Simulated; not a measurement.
BiClO in space group P4/nmm (No. 129; Bi on 2c, Cl on 2c, O on 2a) at seven volumes, LDA in a plane-wave PAW code, shape and atoms relaxed at each. One row is withheld.

| V (Å³/atom) | P (GPa) | gap on the k-mesh (eV) |
|---|---|---|
| 16.121 | 9.17 | 2.74 |
| 16.653 | 5.33 | 2.69 |
| 17.184 | 2.30 | 2.62 |
| 17.715 | 0.00 | 2.55 |
| 18.247 | -1.56 | 2.49 |
| 18.778 | ? | ? |
| 19.310 | -2.21 | 2.48 |

### Question
Fit the shown pressures and predict the withheld one.

### Answer
P = (3/2)B₀(x^(7/2) − x^(5/2))[1 + (3/4)(B′ − 4)(x − 1)] with x = (V₀/V)^(2/3). Least squares on the six rows gives V₀ = 17.737 Å³/atom, B₀ = 54.6 GPa, B′ = 13.65. At V = 18.778, x = 0.9627 and P = -2.03 GPa. The run itself gave -2.14 GPa. The curve follows the rows only roughly, as stretching mostly pulls the layers apart while compression also squeezes the stiffer layers themselves. B₀ and B′ are thus parameters of this fit over a wide range, and B₀ is lower than the table's slope around zero pressure implies.

### Question
Do the same for the gap.

### Answer
A parabola in y = ln(V/V₀) gives E_g = 2.55 + (-1.5)y + (7)y² eV; at y = 0.0570 that is 2.49 eV. The run gave 2.46 eV.

The first step of the workflow began from a Materials Project structure, measured or hypothetical; the Crystallography Open Database files this formula in space group No. 129, but the cells were not matched. Its standing as an ambient phase is unchecked. The LDA relaxation kept the symmetry of its start; phonons on a q-mesh show no instability. A crystal of weakly bound layers computed without a dispersion correction: the cell and the soft elastic constants depend strongly on that. Spin–orbit coupling is left out wherever it is not named.

Potentials: the later of the program's two PAW sets.
